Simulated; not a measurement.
A relaxed structure of P2W. Method: PBEsol (plane waves to 420 eV, PAW, scalar-relativistic).

```xyz
6
Lattice="1.5744 -5.5682 0.0000 1.5744 5.5682 0.0000 0.0000 0.0000 4.9532" Properties=species:S:1:pos:R:3 pbc="T T T"
P      1.5744     4.7875     1.8960
P      1.5744    -4.7875     4.3726
P      1.5744    -3.3070     0.9934
P      1.5744     3.3070     3.4700
W      1.5744     1.0381     2.4748
W      1.5744    -1.0381     4.9514
```

Q: Find the space group and the Wyckoff positions (tolerance 0.01 Å).

A: Space group Cmc2₁ (No. 36); a = 3.1488 Å, b = 11.1363 Å, c = 4.9532 Å, α = β = γ = 90.00°

```json
[
 {"atom": "P", "site": "4a", "symmetry": "m..", "x": "0.0000", "y": "0.0701", "z": "0.8828"},
 {"atom": "P", "site": "4a", "symmetry": "m..", "x": "0.0000", "y": "0.2030", "z": "0.2006"},
 {"atom": "W", "site": "4a", "symmetry": "m..", "x": "0.0000", "y": "0.5932", "z": "0.4996"}
]
```

Q: Give the shortest distances between elements (the closest pairs, up to four, under 3.6 Å).

A: P–P 2.16 Å; P–W 2.47 Å; W–W 3.15 Å.

* **Volume per atom**: 14.47 Å³
* **Band gap**: zero (metallic)
* **Density of states at the Fermi level**: about 0.18 states/eV/atom (0.05 eV Fermi–Dirac broadening, 15×15×10 k-mesh)

No spin polarisation in the result.

The run could not lose the symmetry of its start; a randomly shaken copy of 6 atoms returns to this structure.
